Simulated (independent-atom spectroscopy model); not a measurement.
Calculated thin-foil intensities (RBEB ionisation, xraylib yields and rates) for an ideal detector. Only a fixed set of main lines is modelled (Kα, Kβ; from Sc Lℓ, Lη, Lα, Lβ1-4,6,15, Lγ1-3; from Gd Mα and Mβ, which are rough), and Siegbahn partners within 80 eV are merged at their weighted mean. Lines under 0.5 % are left out. Conditions: 200 keV beam, spectrum up to 10 keV.

Q: Every element of the compound shows at least one peak. Which elements are present, and in what ratio?

```
energy (keV)  relative intensity
       0.446                 9.4
       0.454                 3.1
       0.511                37.6
       0.518                13.1
       0.590                 3.3
       0.615                 2.5
       0.628                0.68
       0.704                24.0
       0.718                 6.8
       0.792                 1.4
       1.792                 2.6
       1.876                0.92
       2.042                67.9
       2.124                28.0
       2.196                 4.5
       2.219                0.82
       2.503                0.65
       4.950               100.0
       5.427                13.2
       6.400                32.6
       7.058                 4.4
```

In this model the signal per atom, relative to the largest, is 0.982 for the peak at 4.950, 0.961 for the peak at 6.400, 1.00 for the peak at 2.042.

A: Zr₂V₃Fe. Assignments: 0.446 V Lℓ, 0.454 V Lη, 0.511 V Lα1,2, 0.518 V Lβ1, 0.590 V Lβ3,4, 0.615 Fe Lℓ, 0.628 Fe Lη, 0.704 Fe Lα1,2, 0.718 Fe Lβ1, 0.792 Fe Lβ3,4, 1.792 Zr Lℓ, 1.876 Zr Lη, 2.042 Zr Lα1,2, 2.124 Zr Lβ1, 2.196 Zr Lβ3,4, 2.219 Zr Lβ2,15, 2.503 Zr Lγ2,3, 4.950 V Kα1,2, 5.427 V Kβ1,3, 6.400 Fe Kα1,2, 7.058 Fe Kβ1,3. Intensity over signal per atom gives V 100.0/0.982 ≈ 100, Fe 32.6/0.961 ≈ 34, Zr 67.9/1.00 ≈ 68, in the ratio 3 : 1 : 2.
